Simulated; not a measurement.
With the unnamed program at the PBEsol level (PAW), MgCdS2 in the trigonal phase (P3m1; Cd on 1b, S on 1b, Mg on 1c, S on 1c) relaxes to a = 4.075 Å, c = 6.573 Å. Cd has 4 nearest neighbours from 2.51 Å (tetrahedral); S on 1b has 4 nearest neighbours from 2.46 Å (tetrahedral); Mg has 4 nearest neighbours from 2.45 Å (tetrahedral); S on 1c has 4 nearest neighbours from 2.45 Å (tetrahedral). Its formation energy from the elements is -1.02 eV/atom, with no fitted shifts.

It is gapped at this level: 1.90 eV (direct). The valence maximum lies at Γ and the conduction minimum at Γ. The electron mass is 0.18, 0.18, 0.20 mₑ (principal values).

An equation-of-state fit gives a bulk modulus of 59.1 GPa. The relaxed-ion elastic constants in GPa are C11 = 84.3, C12 = 50.7, C13 = 43.5, C14 = -0.3, C33 = 88.4, C44 = 15.5. The elastic constants imply a Debye temperature near 259 K. Perturbation theory gives ε∞ = 5.05 (xx = yy), 5.05 (zz). Letting the ions move raises it to ε0 = 7.83 (xx = yy), 8.24 (zz). Born charges are Cd +2.05, S -2.07 to -1.92, Mg +1.95 e. Without the LO–TO term the highest mode at Γ lies at 327 cm⁻¹.

The start of the workflow was typed in or built on a structure type; neither database checked (COD, Materials Project) lists it. Its standing as an ambient phase is unchecked. Symmetry was held in the PBEsol relaxation; whether a distortion lowers the energy is not shown. The volume moved by 22 % from the start of the relaxation. The references are the lowest solids computed at this level, not always the standard phases. Spin–orbit coupling is left out wherever it is not named.

Potentials: the earlier of the program's two PAW sets. The files were generated under PBE; for other functionals the program regenerates the frozen cores, and for LDA and PBEsol the local potential too.
